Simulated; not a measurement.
A run. Input:

Input:
```yaml
crystal:
  lattice:
    - [-1.5814647308, 1.5814647308, 1.5814647308]
    - [1.5814647308, -1.5814647308, 1.5814647308]
    - [1.5814647308, 1.5814647308, -1.5814647308]
  atoms:
    - { symbol: W, position: [0.0, 0.0, 0.0] }
kpoints:
  mp_grid: { grid: [18, 18, 18] }
  band_path:
    path:
      - [[0.0, 0.0, 0.0], [0.5, -0.5, 0.5], [0.0, 0.0, 0.5], [0.0, 0.0, 0.0], [0.25, 0.25, 0.25], [0.5, -0.5, 0.5]]  # Γ-H-N-Γ-P-H
      - [[0.25, 0.25, 0.25], [0.0, 0.0, 0.5]]  # P-N
    npoints: 18
hamiltonian:
  xc: r2scan
  dispersion: d4
  pseudopotentials: { paw: { folder: ./paw }, kind: paw }
scf:
  n_extra_bands: 8
  convergence: { dr2_threshold: 0.0000000001 }
  occupations: { method: gaussian, width: 0.1 }
checkpoint: { write: metal.run }
output:
  forces: true
  stress: true
  eigenvalues: true
  cutoff_correction: 700 eV
  dos:
    e_range: [-15.0, 12.0]
    de: 0.05
    nscf_kmesh: { grid: [28, 28, 28] }
    projected: { site_lists: { cell: [W] } }
```

Output (shortened):

```
Pseudopotential: W, paw, valence charge 14
Functional definition: r2SCAN
Crystal: 1 atoms, lattice volume = 15.821 Å³
Basis set: ecut = 500 eV, 381 PW (Γ), exchange–correlation on 80×80×80 points (64 copies of the dense FFT grid, shifted against one another)
Bands: 15, of which v1, the nominal top of the filled ones, is band 7 counted from 1 (6 counted from 0)
Symmetry: 48 space group operations
Space group: Im-3m (ITA 229), of the structure as read, at distance tolerance 2.5e-5 Å
k-points: 195 of 5832
SCF iter   1: F=—  HF=-10398.495637 eV  |F-HF|=—  |Δ(HF+E_count)|=         —  Δρ=5.96e-2  dr2=4.58e-1  dr2_τ=2.33e-2  ethr=3.10e-3  ⟨swp⟩=5.0  Hψ=13825  notcnv=0  defer=119
preconditioner: auto → none
SCF iter   2: F=—  HF=-10398.453735 eV  |F-HF|=—  |Δ(HF+E_count)|=   4.19e-2  Δρ=2.58e-2  dr2=4.41e-2  dr2_τ=1.42e-2  ethr=3.10e-3  ⟨swp⟩=2.0  Hψ=5649  notcnv=0  defer=385
SCF iter   3: F=—  HF=-10398.469277 eV  |F-HF|=—  |Δ(HF+E_count)|=   1.55e-2  Δρ=8.09e-3  dr2=3.18e-3  dr2_τ=3.47e-4  ethr=3.15e-4  ⟨swp⟩=2.9  Hψ=4740  notcnv=0  defer=385
SCF iter   4: F=—  HF=-10398.471836 eV  |F-HF|=—  |Δ(HF+E_count)|=   2.56e-3  Δρ=3.52e-4  dr2=5.86e-6  dr2_τ=1.26e-6  ethr=2.27e-5  ⟨swp⟩=2.5  Hψ=3881  notcnv=0  defer=385
SCF iter   5: F=—  HF=-10398.471847 eV  |F-HF|=—  |Δ(HF+E_count)|=   1.12e-5  Δρ=2.34e-5  dr2=4.50e-8  dr2_τ=1.75e-8  ethr=4.19e-8  ⟨swp⟩=2.1  Hψ=3682  notcnv=0  defer=385
SCF iter   6: F=—  HF=-10398.471847 eV  |F-HF|=—  |Δ(HF+E_count)|=   4.38e-7  Δρ=2.32e-6  dr2=2.76e-10  dr2_τ=8.82e-11  ethr=3.22e-10  ⟨swp⟩=2.5  Hψ=3484  notcnv=0  defer=385
SCF iter   7: F=-10398.471847 eV  HF=-10398.471847 eV  |F-HF|=5.46e-12  |Δ(HF+E_count)|=  1.91e-10  Δρ=2.28e-7  dr2=8.06e-12  dr2_τ=1.39e-12  ethr=1.00e-12  ⟨swp⟩=8.4  Hψ=11424  notcnv=0
SCF 1 converged in 7 iterations: F = -10398.471847 eV  dr2 = 8.06e-12
NSCF: frozen V_eff on 110 k-points
NSCF: frozen V_eff on 624 k-points
SCF converged after 7 iterations
Free energy (F): -10398.471847 eV
Harris-Foulkes:  -10398.471847 eV  (|F-HF|=5.46e-12)
Internal energy: -10398.468368 eV  (E = F + TS)
E sigma→0 (E₀):  -10398.470108 eV
Entropy (-TS):   -0.003479 eV (-3.479 meV/atom)
Estimated correction to a cutoff of 700 eV: -0.002607 eV
Fermi energy:    22.314951 eV
--- Per-component energies (eV) ---
  E_band       = -97.959456
  E_kinetic    = 422.477376
  E_local      = -540.793893  (includes V_loc(G=0)·N_el)
  E_nonlocal   = -24.881705
  E_hartree    = 227.539833
  E_xc         = -250.525354
  E_vxc        = -252.944416  (∫ρ·V_xc dr)
  E_paw        = -8607.805246  (= ΣΔE_a)
  E_vpaw       = -170.088446  (= ΣTr[D̂ρ^β])
  E_aug_tail   = 0.000075  (compensation charges beyond the density's cutoff)
  E_vtau       = 13.191964  (kinetic-family band-sum trace: ∫τ·v_τ [+ j·A + Jᵃ·Aᵃ] dr)
  E_ewald      = -1623.671937
  E_disp       = -0.219363  (pairwise vdW)
  E_core_change = -0.588154  (= ΣΔE_core)
  E_smearing   = -0.003479  (= −TS)
  E_closure    =  0.000000  (closes the sum)
  Σ components = -10398.471847   (vs F -10398.471847, Δ=0.00e0)
  [band-id]    e_kinetic+e_local+e_nonlocal+2·e_hartree+e_vxc+e_vpaw+e_augmentation_tail+e_vtau = -97.959379   (vs E_band -97.959456, Δ=7.67e-5)
--- Forces (eV/Å), atoms counted from 1 ---
  atom   1  W      0.00000000     0.00000000     0.00000000
  max |Σ_I F_I| component: 0.0 eV/Å
--- Stress (GPa, compression-positive) ---
       -0.000485       0.000000       0.000000
        0.000000      -0.000485       0.000000
        0.000000       0.000000      -0.000485
  P = ⅓ Tr σ = -0.0005 GPa (-0.005 kbar)
--- Band table (eV; the first three rows and the last of 195) ---
  k-point 0: bands = ["-53.7253", "-16.5934", "-16.5934", "-16.5934", "12.1807", "21.0260", "21.0260", "21.0260", "24.8793", "24.8793", "37.4707", "37.4707", "37.4707", "50.1470", "50.1470"]
  k-point 1: bands = ["-53.7208", "-16.6388", "-16.6074", "-16.5936", "12.3382", "20.9295", "21.0041", "21.1771", "24.7202", "24.8790", "37.6045", "37.7348", "37.8538", "48.7655", "49.6109"]
  k-point 2: bands = ["-53.7078", "-16.7682", "-16.6476", "-16.5943", "12.7932", "20.6629", "20.9117", "21.6252", "24.3768", "24.8861", "37.9394", "38.5023", "38.8262", "46.7854", "48.2509"]
  k-point 194: bands = ["-53.4625", "-17.5606", "-17.5606", "-17.5606", "16.2852", "16.2852", "27.6693", "27.6693", "27.6693", "30.9015", "30.9015", "30.9015", "39.6913", "46.1619", "46.1619"]
```

Cost: very roughly 17 core-seconds on shared cores.

The r²SCAN+D4 relaxation kept the symmetry of its start. The run is not spin-polarised. The pairwise dispersion correction was not fitted to metals. Spin–orbit coupling is left out wherever it is not named.

Potentials: the earlier of the program's two PAW sets. The files were generated under PBE; for other functionals the program regenerates the frozen cores, and for LDA and PBEsol the local potential too.

The program is a plane-wave DFT code.
